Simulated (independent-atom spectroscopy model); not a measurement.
**Ion backscattering of DyLuO₃**

Material: DyLuO₃, density 9.429 g/cm³ (from a DFT-relaxed cell). Calculated for a thin film: kinematic factor at the mean atomic weight, Rutherford cross section in the laboratory frame with L'Ecuyer screening, area = atoms × cross section. Energy loss, isotope splitting and nuclear resonances are left out, resolution is ideal, and atoms about as light as the ion give no peak.

Conditions: 1 MeV ⁴He ions, scattering angle 170°.

```csv
energy (keV),assignment,relative intensity,kinematic factor,cross section (b/sr)
362,O,3.5,0.3625,0.296
907,Dy,86.6,0.9068,22.3
913,Lu,100.0,0.9132,25.7
```

Question: How do the shares of the listed intensity compare with the atomic fractions?

Answer: Lu: 52.6 % of the intensity, 20.0 % of the atoms; Dy: 45.6 % of the intensity, 20.0 % of the atoms; O: 1.8 % of the intensity, 60.0 % of the atoms. The Rutherford cross section grows roughly as Z².
